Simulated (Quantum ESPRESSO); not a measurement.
# Ge4Si2PGa: input and log of a self-consistent run

Computed values, not a measurement. The program is pw.x of Quantum ESPRESSO 7.5 (plane-wave density functional theory). The cell is made up: 8 atoms on a zincblende/diamond lattice, with randomly drawn elements, strain and displacements, not relaxed. PseudoDojo standard norm-conserving files (v0.5 for PBE, v0.4.1 for LDA and PBEsol) set the functional; there is no spin polarisation, spin-orbit coupling or dispersion term, and the masses in the input are unused placeholders.

Input:

```
&control calculation='scf', pseudo_dir='./dojo.nc.sr.pbe.v0_5.standard.upf', outdir='./o', disk_io='medium', tprnfor=.true., tstress=.true. /
&system ibrav=0, nat=8, ntyp=4, nbnd=51, ecutwfc=79.96652505, nosym=.true., tot_charge=0,
 occupations='smearing', smearing='fd', degauss=0.0073498644
/
&electrons conv_thr=7.350e-09, electron_maxstep=60, /
ATOMIC_SPECIES
Ga 1.0 Ga.upf
Ge 1.0 Ge.upf
P 1.0 P.upf
Si 1.0 Si.upf
CELL_PARAMETERS angstrom
5.5535 0.0371 0.0224
0.0371 5.5286 0.0266
0.0224 0.0266 5.6136
ATOMIC_POSITIONS angstrom
Ge -0.0478 0.1018 -0.0917
Si 0.1823 2.8623 2.7551
Ge 2.8629 0.1027 2.9062
P 2.8061 2.8964 -0.0751
Ga 1.4177 1.3247 1.4904
Ge 1.3594 4.3213 4.2075
Si 4.1002 1.2059 4.2659
Ge 4.2303 4.2344 1.429
K_POINTS automatic
6 6 6 1 1 1
```

The log is shortened where brackets say so; the opening notice, blank lines, dates and the lines on written files are dropped, and the path of the files is cut. It prints rydbergs, bohrs and kilobars, and counts compression as positive stress.

```
     Program PWSCF v.7.5
     Parallel version (MPI & OpenMP), running on       1 processor cores
     Number of MPI processes:                 1
     Threads/MPI process:                     1
     [start-up lines left out]
     bravais-lattice index     =            0
     lattice parameter (alat)  =      10.4949  a.u.
     unit-cell volume          =    1163.0108 (a.u.)^3
     number of atoms/cell      =            8
     number of atomic types    =            4
     number of electrons       =        82.00
     number of Kohn-Sham states=           51
     kinetic-energy cutoff     =      79.9665  Ry
     charge density cutoff     =     319.8661  Ry
     scf convergence threshold =      7.3E-09
     mixing beta               =       0.7000
     number of iterations used =            8  plain     mixing
     Exchange-correlation= PBE
                           (   1   4   3   4   0   0   0)
     [axes and pseudopotential details left out]
   Cartesian axes
     site n.     atom                  positions (alat units)
         1        Ge     tau(   1) = (  -0.0086069   0.0183302  -0.0165116  )
         2        Si     tau(   2) = (   0.0328251   0.5153890   0.4960865  )
         3        Ge     tau(   3) = (   0.5154970   0.0184923   0.5232937  )
         4        P      tau(   4) = (   0.5052696   0.5215291  -0.0135226  )
         5        Ga     tau(   5) = (   0.2552727   0.2385270   0.2683631  )
         6        Ge     tau(   6) = (   0.2447751   0.7780982   0.7576073  )
         7        Si     tau(   7) = (   0.7382867   0.2171357   0.7681228  )
         8        Ge     tau(   8) = (   0.7617126   0.7624509   0.2573074  )
     number of k points=   108  Fermi-Dirac smearing, width (Ry)=  0.0073
     Number of k-points >= 100: set verbosity='high' to print them.
     Dense  grid:   112373 G-vectors     FFT dimensions: (  60,  60,  64)
     Estimated max dynamical RAM per process >     164.67 MB
     Initial potential from superposition of free atoms
     starting charge      81.9927, renormalised to      82.0000
     Starting wfcs are   57 randomized atomic wfcs
     total cpu time spent up to now is       43.9 secs
     per-process dynamical memory:   102.9 Mb
     Self-consistent Calculation
     iteration #  1     ecut=    79.97 Ry     beta= 0.70
     Davidson diagonalization with overlap
     ethr =  1.00E-02,  avg # of iterations =  3.9
     Threshold (ethr) on eigenvalues was too large:
     Diagonalizing with lowered threshold
     Davidson diagonalization with overlap
     ethr =  2.09E-04,  avg # of iterations =  6.7
     total cpu time spent up to now is      341.4 secs
     total energy              =    -898.15051534 Ry
     estimated scf accuracy    <       0.18758019 Ry
     iteration #  2     ecut=    79.97 Ry     beta= 0.70
     Davidson diagonalization with overlap
     ethr =  2.29E-04,  avg # of iterations =  2.0
     total cpu time spent up to now is      447.0 secs
     total energy              =    -898.16046509 Ry
     estimated scf accuracy    <       0.03268296 Ry
     iteration #  3     ecut=    79.97 Ry     beta= 0.70
     Davidson diagonalization with overlap
     ethr =  3.99E-05,  avg # of iterations =  3.1
     total cpu time spent up to now is      573.0 secs
     total energy              =    -898.16786844 Ry
     estimated scf accuracy    <       0.02078191 Ry
     iteration #  4     ecut=    79.97 Ry     beta= 0.70
     Davidson diagonalization with overlap
     ethr =  2.53E-05,  avg # of iterations =  2.1
     total cpu time spent up to now is      665.1 secs
     total energy              =    -898.17218181 Ry
     estimated scf accuracy    <       0.00106462 Ry
     iteration #  5     ecut=    79.97 Ry     beta= 0.70
     Davidson diagonalization with overlap
     ethr =  1.30E-06,  avg # of iterations =  7.7
     total cpu time spent up to now is      790.0 secs
     total energy              =    -898.17242638 Ry
     estimated scf accuracy    <       0.00009694 Ry
     iteration #  6     ecut=    79.97 Ry     beta= 0.70
     Davidson diagonalization with overlap
     ethr =  1.18E-07,  avg # of iterations =  3.0
     total cpu time spent up to now is      880.3 secs
     total energy              =    -898.17245373 Ry
     estimated scf accuracy    <       0.00002195 Ry
     iteration #  7     ecut=    79.97 Ry     beta= 0.70
     Davidson diagonalization with overlap
     ethr =  2.68E-08,  avg # of iterations =  2.0
     total cpu time spent up to now is      972.6 secs
     total energy              =    -898.17245849 Ry
     estimated scf accuracy    <       0.00000063 Ry
     iteration #  8     ecut=    79.97 Ry     beta= 0.70
     Davidson diagonalization with overlap
     ethr =  7.64E-10,  avg # of iterations =  4.0
     total cpu time spent up to now is     1086.5 secs
     total energy              =    -898.17245875 Ry
     estimated scf accuracy    <       0.00000016 Ry
     iteration #  9     ecut=    79.97 Ry     beta= 0.70
     Davidson diagonalization with overlap
     ethr =  1.96E-10,  avg # of iterations =  2.0
     total cpu time spent up to now is     1174.2 secs
     total energy              =    -898.17245879 Ry
     estimated scf accuracy    <       0.00000004 Ry
     iteration # 10     ecut=    79.97 Ry     beta= 0.70
     Davidson diagonalization with overlap
     ethr =  4.29E-11,  avg # of iterations =  2.0
     total cpu time spent up to now is     1256.0 secs
     End of self-consistent calculation
     [lines on levels left out]
!    total energy              =    -898.17245880 Ry
     estimated scf accuracy    <          4.0E-09 Ry
     smearing contrib. (-TS)   =      -0.00199530 Ry
     internal energy E=F+TS    =    -898.17046350 Ry
     The total energy is F=E-TS. E is the sum of the following terms:
     one-electron contribution =    -522.61548807 Ry
     hartree contribution      =     315.44774068 Ry
     xc contribution           =    -226.79782694 Ry
     ewald contribution        =    -464.20488916 Ry
     convergence has been achieved in  10 iterations
     Forces acting on atoms (cartesian axes, Ry/au):
     atom    1 type  2   force =     0.04267998   -0.00822459    0.09825747
     atom    2 type  4   force =    -0.05681189   -0.04135533    0.02081456
     atom    3 type  2   force =    -0.05402362   -0.05433267   -0.08170105
     atom    4 type  3   force =    -0.00103368   -0.04753191    0.02304488
     atom    5 type  1   force =     0.00123916    0.03938091   -0.04220565
     atom    6 type  2   force =     0.02482064   -0.05402903   -0.01419981
     atom    7 type  4   force =     0.03772318    0.19481025   -0.00183862
     atom    8 type  2   force =     0.00540623   -0.02871763   -0.00217177
     Total force =     0.282061     Total SCF correction =     0.000377
     Computing stress (Cartesian axis) and pressure
          total   stress  (Ry/bohr**3)                   (kbar)     P=       51.95
   0.00039602  -0.00013289   0.00021008           58.26      -19.55       30.90
  -0.00013289   0.00030694   0.00007428          -19.55       45.15       10.93
   0.00021008   0.00007428   0.00035649           30.90       10.93       52.44
     init_run     :     35.62s CPU     43.73s WALL (       1 calls)
     electrons    :   1158.18s CPU   1212.08s WALL (       1 calls)
     forces       :     13.12s CPU     13.23s WALL (       1 calls)
     stress       :     48.93s CPU     49.08s WALL (       1 calls)
     [timing details left out]
     PWSCF        :  20m56.31s CPU  21m59.01s WALL
     JOB DONE.
```

In other units: free energy -12220.259 eV for the cell, pressure 5.20 GPa, largest force component 5.009 eV/Å. A rerun of a related cell, with the same atoms placed differently, at 1377 eV and a 8 x 8 x 8 mesh moved values by no more than 0.002 eV in energy, 0.02 GPa in stress and 0.004 eV/Å in force.